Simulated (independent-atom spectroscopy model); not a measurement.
Calculated thin-foil intensities (RBEB ionisation, xraylib yields and rates) for an ideal detector. Only a fixed set of main lines is modelled (Kα, Kβ; from Sc Lℓ, Lη, Lα, Lβ1-4,6,15, Lγ1-3; from Gd Mα and Mβ, which are rough), and Siegbahn partners within 80 eV are merged at their weighted mean. Lines under 0.5 % are left out. Conditions: 200 keV beam, spectrum up to 20 keV.

Task: Every element of the compound shows at least one peak. Which elements are present, and in what ratio?

```
energy (keV)  relative intensity
       0.677                60.6
       2.622               100.0
       2.816                 8.1
```

In this model the signal per atom, relative to the largest, is 0.606 for the peak at 0.677, 1.00 for the peak at 2.622.

Result: ClF. Assignments: 0.677 F Kα1,2, 2.622 Cl Kα1,2, 2.816 Cl Kβ1,3. Intensity over signal per atom gives F 60.6/0.606 ≈ 100, Cl 100.0/1.00 ≈ 100, in the ratio 1 : 1.
